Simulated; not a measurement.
Consider the following.

TiPbO₃ (cubic perovskite)

```xyz
5
Lattice="3.9665 0.0000 0.0000 0.0000 3.9665 0.0000 0.0000 0.0000 3.9665" Properties=species:S:1:pos:R:3 pbc="T T T"
Pb     0.0000     0.0000     0.0000
Ti     1.9833     1.9833     1.9833
O      0.0000     1.9833     1.9833
O      1.9833     1.9833     0.0000
O      1.9833     0.0000     1.9833
```

Scan: atom 3 (O, nearest neighbour Ti at 1.983 Å; its periodic images, 4.0 Å or more away, move with it) is displaced along Cartesian [111], direction (0.577, 0.577, 0.577) in Cartesian axes, by s. The other atoms stay.

Method: PBE (plane waves to 420 eV, PAW, scalar-relativistic). k mesh 7×7×7 (Γ-centred), Fermi-Dirac smearing 0.05 eV. Energies are smeared free energies. Spin-orbit coupling is left out, though Pb is heavy. The PAW data are the program's earlier set. This is a high-temperature form of TiPbO3. TiPbO3 is run without spin polarisation. TiPbO3 was relaxed with its symmetry unable to fall. ΔE is measured from the undisplaced structure.

The scan covers s from -0.590 to 0.590 Å in 11 points.

Question: Is the energy the same for equal positive and negative displacements?

Answer: Even: the same for both signs. With its periodic images moving along, the atom's site symmetry in this cell is 4/mmm.

Question: What is the energy change at s = 0.590 Å?

Answer: 1030 meV/cell.

Question: What is the force constant k = d²E/ds² of this move at s = 0?

Answer: 4.65 eV/Å².

(For displaced atoms, the force is minus the slope of the energy, and its curvature is a force constant, which sets phonon frequencies.)
